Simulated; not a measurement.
Input:

NaCl:
```cif
data_Cl4Na4
_chemical_formula_sum 'Cl4 Na4'
_space_group_name_H-M_alt 'Fm-3m'
_space_group_IT_number 225
_space_group_name_Hall '-F 4 2 3'
_cell_length_a 5.60149
_cell_length_b 5.60149
_cell_length_c 5.60149
_cell_angle_alpha 90.000
_cell_angle_beta 90.000
_cell_angle_gamma 90.000
loop_
_atom_site_label
_atom_site_type_symbol
_atom_site_symmetry_multiplicity
_atom_site_Wyckoff_symbol
_atom_site_fract_x
_atom_site_fract_y
_atom_site_fract_z
_atom_site_occupancy
Cl1 Cl 4 a 0.00000 0.00000 0.00000 1
Na1 Na 4 b 0.50000 0.50000 0.50000 1
```
(The calculation used a cell of 2 atoms; values per cell refer to that cell.)

This is the PBEsol-relaxed structure.

### Question
All from PBEsol in a plane-wave PAW code, unless another level is named. Estimate the static dielectric constant ε0 (ions relaxed, cell fixed).

### Answer
6.02.

### Question
Give the Born charges (a third of the trace).

### Answer
Cl -1.09, Na +1.09 e.

### Question
Next, the electronic dielectric constant ε∞ (DFPT)?

### Answer
2.57.

The cell was relaxed with PBEsol under the symmetry of its start; phonons on a q-mesh show no instability.

Potentials: the later of the program's two PAW sets.
